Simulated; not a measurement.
SiO$_{2}$ in space group P3_121 (No. 152; Si on 3a, O on 6c) at seven volumes, the unnamed program at the PBEsol level (PAW), shape and atoms relaxed at each. One row is withheld.

```tsv
V (Å³/atom)	P (GPa)	gap on the k-mesh (eV)
11.672	?	?
12.057	2.34	5.89
12.442	1.05	5.80
12.826	0.00	5.73
13.211	-0.86	5.66
13.596	-1.62	5.59
13.981	-2.09	5.49
```

Fit the shown pressures and predict the withheld one.

P = (3/2)B₀(x^(7/2) − x^(5/2))[1 + (3/4)(B′ − 4)(x − 1)] with x = (V₀/V)^(2/3). Least squares on the six rows gives V₀ = 12.820 Å³/atom, B₀ = 31.8 GPa, B′ = 6.03. At V = 11.672, x = 1.0645 and P = 3.95 GPa. The run itself gave 3.91 GPa.

Do the same for the gap.

A parabola in y = ln(V/V₀) gives E_g = 5.74 + (-2.5)y + (-2)y² eV; at y = -0.0938 that is 5.96 eV. The run gave 5.98 eV.

The PBEsol relaxation kept the symmetry of its start.

Potentials: the earlier of the program's two PAW sets. The files were generated under PBE; for other functionals the program regenerates the frozen cores, and for LDA and PBEsol the local potential too.
